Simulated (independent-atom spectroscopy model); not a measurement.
**Li₄V₅O₉F: X-ray fluorescence**

Material: Li₄V₅O₉F, density 3.815 g/cm³ (from a DFT-relaxed cell). Calculated with the Sherman equation for a thick sample under monochromatic light: primary fluorescence only, ideal detector. Only a fixed set of main lines is modelled (Kα, Kβ; from Sc Lℓ, Lη, Lα, Lβ1-4,6,15, Lγ1-3; from Gd Mα and Mβ, which are rough), and Siegbahn partners within 80 eV are merged at their weighted mean. Lines under 1 keV or 0.3 % are left out.

Input settings:

```yaml
task: "xrf"
elements: ["Li", "V", "O", "F"]
counts: [4, 5, 9, 1]
density: 3.815   # g/cm^3
photon_energy: 15.0   # keV
incidence_angle: 45   # deg
take_off_angle: 45   # deg
```

Conditions: 15 keV photons, incidence 45°, take-off 45° from the surface.

| energy (keV) | assignment | relative intensity | depth (μm) |
| --- | --- | --- | --- |
| 4.950 | V Kα1,2 | 100.0 | 19 |
| 5.427 | V Kβ1,3 | 15.9 | 23 |

The depth is the 1/e sampling depth of each line in this geometry.

No peak is listed for Li, O, F: its lines are not excited, lie outside the range or fall under the cut.
